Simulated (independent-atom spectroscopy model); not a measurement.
## Er₅In₄Pd₂: ion backscattering

Material: Er₅In₄Pd₂, density 9.427 g/cm³ (from a DFT-relaxed cell). Simulated ion backscattering from a thin film (Rutherford cross sections with L'Ecuyer screening, mean atomic weights, no energy loss or resonances); ideal resolution, and atoms about as light as the ion give no peak.

Conditions: 3 MeV ⁷Li ions, scattering angle 150°.

| energy (keV) | assignment | relative intensity | kinematic factor | cross section (b/sr) |
| --- | --- | --- | --- | --- |
| 2345 | Pd | 18.3 | 0.7816 | 3.10 |
| 2388 | In | 41.6 | 0.7958 | 3.52 |
| 2565 | Er | 100.0 | 0.8550 | 6.77 |

Task: How do the shares of the listed intensity compare with the atomic fractions?

Result: Er: 62.5 % of the intensity, 45.5 % of the atoms; In: 26.0 % of the intensity, 36.4 % of the atoms; Pd: 11.5 % of the intensity, 18.2 % of the atoms. The Rutherford cross section grows roughly as Z².
